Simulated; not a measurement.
## Y₂CTe₂ as a free-standing sheet: computed properties

Y2CTe2:
```yaml
crystal:
  lattice:
    - [3.64253, 0.00000, 0.00000]
    - [-1.82126, 3.15452, 0.00000]
    - [0.00000, 0.00000, 41.00000]
  atoms:
    - { symbol: Te, position: [0.33333, 0.66667, 0.40822] }
    - { symbol: Y, position: [0.66667, 0.33333, 0.46698] }
    - { symbol: C, position: [0.00000, 0.00000, 0.50000] }
    - { symbol: Y, position: [0.33333, 0.66667, 0.53302] }
    - { symbol: Te, position: [0.66667, 0.33333, 0.59178] }
```
Free-standing layer in the xy plane with vacuum along z and no interaction between images.

Method: plane-wave PAW PBE. Lattice and atoms are relaxed at this level; other levels are named.

### Structure

* **In-plane lattice**: a = 3.643 Å
* **Distance between the outermost nuclei**: 7.53 Å

### Electronic structure

* **Electronic character**: metallic
* **Work function**: 5.18 eV
* **Gap with spin–orbit coupling**: none

### Phonons

* **Highest zone-centre frequency**: 473 cm⁻¹
* **Dynamical stability at Γ**: no clearly imaginary mode

Space group P-3m1 (M2XT2 MXene (fcc sites)-type). The layer was typed in or built on a layer type; whether it exists free-standing was not checked. The PBE relaxation kept the symmetry of its start. The run is not spin-polarised. As this level gives no gap, phonon frequencies hold no LO–TO term and depend on the k-mesh and smearing (Fermi–Dirac, 0.1 eV here). Scalar-relativistic: spin–orbit coupling is off unless named, which matters more the heavier the elements.

Potentials: the later of the program's two PAW sets.
